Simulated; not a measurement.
The relaxed structure here is a generated cell of FeNi: the first start was made by placing the elements on the sites of a structure type, and the end was not matched to a known phase here, so it may be hypothetical.

A relaxed cell of FeNi (P6₃/mmc (No. 194)), relaxed on a k-mesh at least as fine as the one used below. Computed with PBEsol (plane waves to 420 eV, PAW, scalar-relativistic). Γ-centred k-mesh 15×15×2 on the run's cell (coarser than for final values), Fermi–Dirac smearing 0.05 eV.

```
CELL_PARAMETERS angstrom
      2.47460     0.00000     0.00000
     -1.23730     2.14306     0.00000
      0.00000     0.00000    16.24333
ATOMIC_POSITIONS crystal
  Fe 0.33333 0.66667 0.62512
  Fe 0.66667 0.33333 0.12512
  Fe 0.66667 0.33333 0.37488
  Fe 0.33333 0.66667 0.87488
  Ni 0.00000 0.00000 0.50000
  Ni 0.00000 0.00000 0.00000
  Ni 0.33333 0.66667 0.25000
  Ni 0.66667 0.33333 0.75000
```
Spin-polarised start, with parallel moments on Fe.

The atoms are displaced by (Å):

```json
[
 {"atom": "Fe1", "ux": "0.028", "uy": "-0.038", "uz": "0.027"},
 {"atom": "Fe2", "ux": "0.081", "uy": "0.061", "uz": "-0.238"},
 {"atom": "Fe3", "ux": "0.073", "uy": "-0.047", "uz": "-0.043"},
 {"atom": "Fe4", "ux": "-0.082", "uy": "-0.056", "uz": "0.071"},
 {"atom": "Ni5", "ux": "-0.090", "uy": "0.070", "uz": "0.042"},
 {"atom": "Ni6", "ux": "0.100", "uy": "0.039", "uz": "-0.038"},
 {"atom": "Ni7", "ux": "0.004", "uy": "0.089", "uz": "-0.012"},
 {"atom": "Ni8", "ux": "-0.017", "uy": "-0.035", "uz": "0.065"}
]
```

Problem. What forces (eV/Å) and pressure result?

Solution. 
```tsv
atom	Fx	Fy	Fz
Fe1	-0.17	0.13	0.25
Fe2	-0.04	-0.06	2.52
Fe3	-0.24	0.31	0.35
Fe4	0.30	0.14	-1.17
Ni5	0.29	-0.24	-0.37
Ni6	-0.22	-0.04	-0.60
Ni7	0.12	-0.21	-0.82
Ni8	-0.04	-0.04	-0.15
```

Pressure +2.3 GPa.

Problem. Estimate the energy cost of the displacement in the harmonic approximation and compare with the calculation.

Solution. For a harmonic well ΔE = −½ Σ F·u = 0.424 eV a cell, or 53 meV/atom. The calculated energy relative to the undisplaced cell is +0.05 eV/atom, so the harmonic estimate holds well.

Spin state reached: ferromagnetic (net 1.56 μB/atom), from parallel starting moments; other spin orders were not run from this start.

The run that gave the undisplaced cell could not lose the symmetry of its start; a randomly shaken copy of 8 atoms returns to this structure.
